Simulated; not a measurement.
BP:
```cif
data_BP
_chemical_formula_sum 'P1 B1'
_space_group_name_H-M_alt 'P 1'
_space_group_IT_number 1
_cell_length_a 3.05346
_cell_length_b 3.05346
_cell_length_c 3.05346
_cell_angle_alpha 60.000
_cell_angle_beta 60.000
_cell_angle_gamma 60.000
loop_
_space_group_symop_operation_xyz
  'x, y, z'
loop_
_atom_site_label
_atom_site_type_symbol
_atom_site_fract_x
_atom_site_fract_y
_atom_site_fract_z
_atom_site_occupancy
P1 P 0.00000 0.00000 0.00000 1
B1 B 0.50000 0.50000 0.50000 1
```

This is the r²SCAN-relaxed structure.

Q: All from r²SCAN in a plane-wave PAW code, unless another level is named. Give the Debye temperature from the elastic constants.

A: 652 K.

Q: Predict the elastic constants (relaxed ions, GPa).

A: C11 = 219, C12 = 132, C44 = 77.1.

Space group Fm-3m (rock salt). The start of the workflow was typed in or built on a structure type; neither database checked (COD, Materials Project) lists it. It is not the phase usual at ambient conditions (space group No. 216). Symmetry was held in the r²SCAN relaxation; its stability against distortions is not shown here. Its formation energy is positive at this level, so the cell may be metastable or incomplete. As this level gives no gap, shear constants depend on the k-mesh and smearing (Fermi–Dirac, 0.1 eV here).

Potentials: the earlier of the program's two PAW sets. The files were generated under PBE; for other functionals the program regenerates the frozen cores, and for LDA and PBEsol the local potential too.
